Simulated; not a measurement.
CaTiO3:
```yaml
crystal:
  lattice:
    - [3.88216, 0.00000, 0.00000]
    - [0.00000, 3.88216, 0.00000]
    - [0.00000, 0.00000, 3.88216]
  atoms:
    - { symbol: Ca, position: [0.00000, 0.00000, 0.00000] }
    - { symbol: Ti, position: [0.50000, 0.50000, 0.50000] }
    - { symbol: O, position: [0.00000, 0.50000, 0.50000] }
    - { symbol: O, position: [0.50000, 0.50000, 0.00000] }
    - { symbol: O, position: [0.50000, 0.00000, 0.50000] }
```

Relaxed with PBE. Special points in fractions of this cell's reciprocal vectors: Γ (0.000, 0.000, 0.000); X (0.000, 0.500, 0.000); M (0.500, 0.500, 0.000); R (0.500, 0.500, 0.500).

**Question.** List the band energies nearest the valence-band maximum at these points for PBE (plane waves, PAW).

**Answer.** In eV from the valence-band maximum; about four levels below and three above (degenerate sets whole), none deeper than 8.9 eV; points with the same levels are listed once.

| k | below | above |
|---|---|---|
| Γ | -1.17 -1.17 -1.17 -0.46 -0.46 -0.46 | 1.89 1.89 1.89 |
| X | -2.56 -2.56 -1.94 -0.74 -0.74 | 2.07 3.85 3.85 |
| M | -1.93 -1.93 -1.73 -0.09 | 3.86 3.86 4.25 |
| R | -4.27 -4.27 0.00 0.00 0.00 | 4.50 4.50 4.50 |

Space group Pm-3m (cubic perovskite). A made-up cell: these elements were put on the sites of a structure type; the Crystallography Open Database files this formula in space group No. 221, but the cells were not matched. Whether it is the stable phase at ambient conditions was not checked. Symmetry was held in the PBE relaxation; its stability against distortions is not shown here. The run is not spin-polarised.

Potentials: the later of the program's two PAW sets.
